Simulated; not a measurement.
The relaxed structure here is a generated cell of Co: the first start was made by placing the elements on the sites of a structure type, and the end was not matched to a known phase here, so it may be hypothetical. Known forms of Co include space group No. 194.

The end point of a relaxation of Co. Space group P6/mmm (No. 191). All values below come from r2SCAN (plane waves to 500 eV, PAW, scalar-relativistic).

```cif
data_Co3
_chemical_formula_sum 'Co3'
_space_group_name_H-M_alt 'P 1'
_space_group_IT_number 1
_cell_length_a 3.93946
_cell_length_b 3.93946
_cell_length_c 2.40907
_cell_angle_alpha 90.000
_cell_angle_beta 90.000
_cell_angle_gamma 120.000
loop_
_space_group_symop_operation_xyz
  'x, y, z'
loop_
_atom_site_label
_atom_site_type_symbol
_atom_site_fract_x
_atom_site_fract_y
_atom_site_fract_z
_atom_site_occupancy
Co1 Co 0.00000 0.00000 0.00000 1
Co2 Co 0.33333 0.66667 0.50000 1
Co3 Co 0.66667 0.33333 0.50000 1
```

- Volume per atom: 10.79 Å³
- Band gap: zero (metallic)
- Density of states at the Fermi level: about 0.72 states/eV/atom (0.05 eV Fermi–Dirac broadening, 14×14×19 k-mesh)
- Magnetic moment: net 1.77 μB/atom, ferromagnetic
- Shortest distances: Co–Co 2.27 Å
- k-mesh: 14×14×19

Spin state reached: ferromagnetic (net 1.77 μB/atom), from parallel starting moments; other spin orders were not run from this start. r2SCAN tends to overstate moments in metals.

The run could not lose the symmetry of its start, so the end can be a saddle point.

All atoms sit on sites fixed by symmetry, so only the cell could relax.
